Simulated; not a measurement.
The relaxed structure here is a generated cell of SiC: the first start was made by placing the elements on the sites of a structure type, and the end was not matched to a known phase here, so it may be hypothetical. Known forms of SiC include space group No. 186, 216.

A relaxed structure of SiC. Calculation: PBEsol (plane waves to 420 eV, PAW, scalar-relativistic).

```cif
data_CSi
_chemical_formula_sum 'C1 Si1'
_space_group_name_H-M_alt 'P 1'
_space_group_IT_number 1
_cell_length_a 2.61927
_cell_length_b 2.61927
_cell_length_c 2.61927
_cell_angle_alpha 90.000
_cell_angle_beta 90.000
_cell_angle_gamma 90.000
loop_
_space_group_symop_operation_xyz
  'x, y, z'
loop_
_atom_site_label
_atom_site_type_symbol
_atom_site_fract_x
_atom_site_fract_y
_atom_site_fract_z
_atom_site_occupancy
C1 C 0.00000 0.00000 0.00000 1
Si1 Si 0.50000 0.50000 0.50000 1
```

**Question.** Find the space group and the Wyckoff positions (tolerance 0.01 Å).

**Answer.** Space group Pm-3m (No. 221); a = b = c = 2.6193 Å, α = β = γ = 90.00°

```json
[
 {"atom": "C", "site": "1a", "symmetry": "m-3m", "x": "0.0000", "y": "0.0000", "z": "0.0000"},
 {"atom": "Si", "site": "1b", "symmetry": "m-3m", "x": "0.5000", "y": "0.5000", "z": "0.5000"}
]
```

This is the CsCl type.

**Question.** Give the shortest distances between elements (the closest pairs, up to four, under 3.6 Å).

**Answer.** C–Si 2.27 Å; C–C 2.62 Å; Si–Si 2.62 Å.

```yaml
volume_per_atom: 8.98 Å³
density: 3.71 g/cm³
band_gap: zero (metallic)
Density of states at the Fermi level: about 0.47 states/eV/atom (0.05 eV Fermi–Dirac broadening, 18×18×18 k-mesh)
```

No spin polarisation in the result.

The run could not lose the symmetry of its start, so the end can be a saddle point.
